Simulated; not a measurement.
Input file of a DFT run on RaCu3 with the program:

```yaml
crystal:
  lattice:
    - [0.0, 3.4933532124, 3.4933532124]
    - [3.4933532124, 0.0, 3.4933532124]
    - [3.4933532124, 3.4933532124, 0.0]
  atoms:
    - { symbol: Ra, position: [0.0, 0.0, 0.0] }
    - { symbol: Cu, position: [0.5, 0.5, 0.5] }
    - { symbol: Cu, position: [0.25, 0.25, 0.25] }
    - { symbol: Cu, position: [0.75, 0.75, 0.75] }
basis:
  ecutwfc: 600
  ecutrho_ratio: 5
kpoints:
  mp_grid: { grid: [8, 8, 8] }
hamiltonian:
  xc: lda
scf:
  occupations: { method: gaussian, width: 0.05 }
output:
  forces: true
  stress: true
  eigenvalues: true
```

This is a trial structure made by placing the elements on a prototype's sites, so it needn't be the stable form.

Output, machine lines left out:

```
Pseudopotentials: kind: paw
Pseudopotential: Ra, paw, valence charge 20, recommended cutoff 540 eV (normal), Ra.paw
Pseudopotential: Cu, paw, valence charge 19, recommended cutoff 420 eV (normal), Cu.paw
Crystal: 4 atoms, lattice volume = 85.262 Å³
Basis set: ecut = 600 eV, 2741 PW (Γ)
Bands: 47, of which v1, the nominal top of the filled ones, is band 39 counted from 1 (38 counted from 0)
Symmetry: 48 space group operations
Space group: Fm-3m (ITA 225), of the structure as read, at distance tolerance 4.4e-5 Å
k-points: 29 of 512
Initial density: superposition of atomic densities (chi_scale 0.1, normalization cell, long waves kept (reshape's long-wave potential 0.00 eV rms))
Initial wavefunctions: pseudopotential atomic-orbital guess
Functional: x = slater, c = lda
```

```
SCF iter   1: F=—  HF=-34691.065810 eV  |F-HF|=—  |Δ(HF+E_count)|=         —  Δρ=6.05e-1  dr2=2.62e2
SCF iter   2: F=—  HF=-34675.854515 eV  |F-HF|=—  |Δ(HF+E_count)|=    1.52e1  Δρ=2.15e-1  dr2=3.78e1
SCF iter   3: F=—  HF=-34672.871129 eV  |F-HF|=—  |Δ(HF+E_count)|=    2.98e0  Δρ=8.38e-2  dr2=6.63e0
SCF iter   4: F=—  HF=-34672.154074 eV  |F-HF|=—  |Δ(HF+E_count)|=   7.17e-1  Δρ=3.74e-2  dr2=1.49e0
SCF iter   5: F=—  HF=-34671.965816 eV  |F-HF|=—  |Δ(HF+E_count)|=   1.88e-1  Δρ=1.26e-2  dr2=1.68e-1
SCF iter   6: F=—  HF=-34671.920265 eV  |F-HF|=—  |Δ(HF+E_count)|=   4.56e-2  Δρ=5.33e-3  dr2=2.74e-2
SCF iter   7: F=—  HF=-34671.921320 eV  |F-HF|=—  |Δ(HF+E_count)|=   1.05e-3  Δρ=4.33e-3  dr2=1.65e-2
SCF iter   8: F=—  HF=-34671.919031 eV  |F-HF|=—  |Δ(HF+E_count)|=   2.29e-3  Δρ=1.99e-3  dr2=3.34e-3
SCF iter   9: F=—  HF=-34671.918690 eV  |F-HF|=—  |Δ(HF+E_count)|=   3.42e-4  Δρ=6.12e-4  dr2=3.80e-4
SCF iter  10: F=—  HF=-34671.918640 eV  |F-HF|=—  |Δ(HF+E_count)|=   5.01e-5  Δρ=7.42e-5  dr2=8.11e-6
SCF iter  11: F=—  HF=-34671.918704 eV  |F-HF|=—  |Δ(HF+E_count)|=   6.42e-5  Δρ=7.18e-5  dr2=3.83e-6
SCF iter  12: F=—  HF=-34671.918703 eV  |F-HF|=—  |Δ(HF+E_count)|=   7.46e-7  Δρ=1.48e-5  dr2=1.39e-7
SCF iter  13: F=-34671.918703 eV  HF=-34671.918703 eV  |F-HF|=2.56e-9  |Δ(HF+E_count)|=   5.44e-9  Δρ=4.51e-6  dr2=1.39e-8
```

```
SCF 1 converged in 13 iterations: F = -34671.918703 eV  dr2 = 1.39e-8
SCF converged after 13 iterations
Free energy (F): -34671.918703 eV
E sigma→0 (E₀):  -34671.917103 eV
Entropy (-TS):   -0.003200 eV (-0.800 meV/atom)
Fermi energy:    11.941049 eV
--- Per-component energies (eV) ---
  E_band       = -1805.433258
  E_kinetic    = 1231.486263
  E_local      = -17102.349878  (includes V_loc(G=0)·N_el)
  E_nonlocal   = 1691.453744
  E_hartree    = 7361.163851
  E_xc         = -856.736856
  E_vxc        = -538.417236  (∫ρ·V_xc dr)
  E_paw        = -15878.156088  (= ΣΔE_a)
  E_vpaw       = -1809.949188  (= ΣTr[D̂ρ^β])
  E_aug_tail   = 0.000490  (compensation charges beyond the density's cutoff)
  E_ewald      = -11120.440249
  E_core_change = 1.663219  (= ΣΔE_core)
  E_smearing   = -0.003200  (= −TS)
--- Forces (eV/Å), atoms counted from 1 ---
  atom   1  Ra     0.00000000     0.00000000     0.00000000
  atom   2  Cu     0.00000000     0.00000000     0.00000000
  atom   3  Cu     0.00000000     0.00000000     0.00000000
  atom   4  Cu     0.00000000     0.00000000     0.00000000
--- Stress (GPa, compression-positive) ---
       -1.451909       0.000000       0.000000
        0.000000      -1.451909       0.000000
        0.000000       0.000000      -1.451909
  P = ⅓ Tr σ = -1.4519 GPa (-14.519 kbar)
```

In short (LDA): pressure -1.5 GPa, gap on the mesh zero (metallic).

Absolute energies hang on the potentials; compare differences alone.

These numbers lack spin–orbit coupling.

Cost: of two timed runs behind this (LDA single point; inputs of 4 atoms), the shorter took 8 s of wall time and the longer 22 s, on 4 threads (processor not recorded). The program was a development build.
